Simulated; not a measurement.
## MgTi: what symmetry allows forces and stress to be

```xyz
2
Lattice="2.9198 0.0564 0.0000 -1.4110 2.5551 0.0000 0.0000 0.0000 5.5058" Properties=species:S:1:pos:R:3 pbc="T T T"
Mg    0.0476   -0.2510    0.0000
Ti    1.4285    1.1403    2.7529
```

Level of theory: DFT PBE, scalar-relativistic, plane waves, PAW.

Cutoff 420 eV; k points 14×14×8 on the computed 2-atom cell (Γ-centred); Gaussian smearing, width 0.10 eV; no spin polarisation.

This distorted cell has space group Pm, with 2 operations.

Without a calculation: in which directions can each atom feel a force?

A force must be left unchanged by every operation that keeps its atom in place, so it lies in the space that those operations leave fixed. Atoms that the group maps onto each other feel forces of one size.
```
atom site symmetry operations at the site equivalent to atom allowed force (Cartesian)
 Mg1              m                       2                   1  in the plane normal to (0.00, 0.00, 1.00)
 Ti2              m                       2                   2  in the plane normal to (0.00, 0.00, 1.00)
```

That leaves 4 independent force components of 6, tied by 2 conditions that the forces sum to zero, so 2 remain. A relaxation in this cell that keeps the symmetry moves the atoms in these directions alone.

And the stress tensor?

It must be invariant under the point group, which leaves 4 independent components: yz, xz vanish.

Do the computed values obey this?

Yes. Forces (eV/Å):
```
Mg1  0.077  0.384  0.000
Ti2 -0.077 -0.384  0.000
```

Stress (GPa, compression positive, xx yy zz yz xz xy): -4.95 -2.56 -4.90 0.00 0.00 -0.54. The program imposes the same operations on density, forces and stress, so this confirms the analysis and is no independent test of the calculation.

Run time: the PBE single point behind this (2 atoms in its input) took 21 s (wall time) on one thread (processor not recorded). The program was a development build.
